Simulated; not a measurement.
# Relaxing a structure of Fe$_{2}$O$_{3}$

The start is a randomly generated symmetric cell of Fe2O3 (space group No. 221). The structure is fully relaxed (lattice and positions, P = 0) with r2SCAN (plane waves to 500 eV, PAW, scalar-relativistic). The first steps use a coarse 7×7×7 k-mesh.

Starting cell:
```yaml
crystal:
  lattice:
    - [3.58170, 0.00000, 0.00000]
    - [0.00000, 3.58170, 0.00000]
    - [0.00000, 0.00000, 3.58170]
  atoms:
    - { symbol: Fe, position: [0.00000, 0.00000, 0.00000] }
    - { symbol: Fe, position: [0.50000, 0.50000, 0.50000] }
    - { symbol: O, position: [0.00000, 0.50000, 0.50000] }
    - { symbol: O, position: [0.50000, 0.00000, 0.50000] }
    - { symbol: O, position: [0.50000, 0.50000, 0.00000] }
```
Spin-polarised start, with parallel moments on Fe.

Task: What pressure does the first self-consistent step give?

Result: +16 GPa (positive: the cell is compressed).

Task: How does the volume change?

Result: +8.4 %, from 9.19 to 9.96 Å³/atom.

Task: How do the shortest distances between atoms change?

Result: The closest pairs of elements (up to four, under 3.6 Å), start → end: Fe–O 1.79 → 1.84 Å; O–O 2.53 → 2.60 Å; Fe–Fe 3.10 → 3.19 Å.

Task: Is the relaxed structure metallic? Give its gap.

Result: No gap (metallic).

Task: What magnetic moments remain?

Result: Net 1.53 μB/atom, ferromagnetic.

Task: Write out the relaxed structure.

Result: 
```cif
data_Fe2O3
_chemical_formula_sum 'Fe2 O3'
_space_group_name_H-M_alt 'Pm-3m'
_space_group_IT_number 221
_space_group_name_Hall '-P 4 2 3'
_cell_length_a 3.67944
_cell_length_b 3.67944
_cell_length_c 3.67944
_cell_angle_alpha 90.000
_cell_angle_beta 90.000
_cell_angle_gamma 90.000
loop_
_atom_site_label
_atom_site_type_symbol
_atom_site_symmetry_multiplicity
_atom_site_Wyckoff_symbol
_atom_site_fract_x
_atom_site_fract_y
_atom_site_fract_z
_atom_site_occupancy
Fe1 Fe 1 a 0.00000 0.00000 0.00000 1
Fe2 Fe 1 b 0.50000 0.50000 0.50000 1
O1 O 3 c 0.00000 0.50000 0.50000 1
```

The space group stays Pm-3m (No. 221) (the run could not lower it), with 5 atoms in the primitive magnetic cell. Final values are on a 13×13×13 k-mesh of the relaxed cell. Spin state reached: ferromagnetic (net 1.53 μB/atom), from parallel starting moments; other spin orders were not run from this start. r2SCAN tends to overstate moments in metals. Real Fe2O3 is an antiferromagnetic insulator. No Hubbard U is applied. A magnetic insulating state can be missed without it. The program's look for a lower electronic state was skipped, cut short or left open in this run.

The run could not lose the symmetry of its start, so the end can be a saddle point.

All atoms sit on sites fixed by symmetry, so only the cell could relax.

The relaxed structure here is a generated cell of Fe2O3: the first start was made by a random draw of sites in a space group, and the end was not matched to a known phase here, so it may be hypothetical. Known forms of Fe2O3 include space group No. 167.
